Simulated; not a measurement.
Consider the following.

MgSe (rock salt)

```xyz
4
Lattice="0.0000 5.5084 5.5084 2.7542 0.0000 2.7542 2.7542 2.7542 0.0000" Properties=species:S:1:pos:R:3 pbc="T T T"
Se     0.0000     0.0000     0.0000
Se     2.7542     5.5084     2.7542
Mg     2.7542     2.7542     2.7542
Mg     2.7542     5.5084     5.5084
```

The atoms are displaced by Q × the pattern below (from a DFPT mode at L = (0.5, 0.0, 0.0), largest move 1; Q in Å), at fixed cell. It is one choice among 2 degenerate patterns. (q is in reciprocal vectors of the primitive cell; the cell shown is doubled to hold the pattern.)

```
atom       x       y       z
----  ------  ------  ------
Se1   -0.285   0.520  -0.805
Se2    0.285  -0.520   0.805
```

Atoms not listed stay in place.

Method: PBE (plane waves to 420 eV, PAW, scalar-relativistic). k mesh 5×10×10 (Γ-centred), Fermi-Dirac smearing 0.05 eV. The energy includes the smearing's −TS. MgSe was relaxed with its symmetry unable to fall. ΔE is measured from the undisplaced structure.

The scan covers Q from -0.280 to 0.280 Å in 13 points.

Task: Is this a single well or a double well?

Result: A single well with its minimum at or next to zero displacement.

Task: Which space group does the distorted structure have?

Result: P-1 (No. 2), lowered from Fm-3m.

Task: What is the energy change at Q = 0.280 Å?

Result: 221.7 meV/cell.

Task: What harmonic wavenumber does the curvature at Q = 0 give?

Result: 94 cm⁻¹.

(A displaced cell: forces are minus the slopes of the energy, force constants its curvatures, and phonons follow from these.)
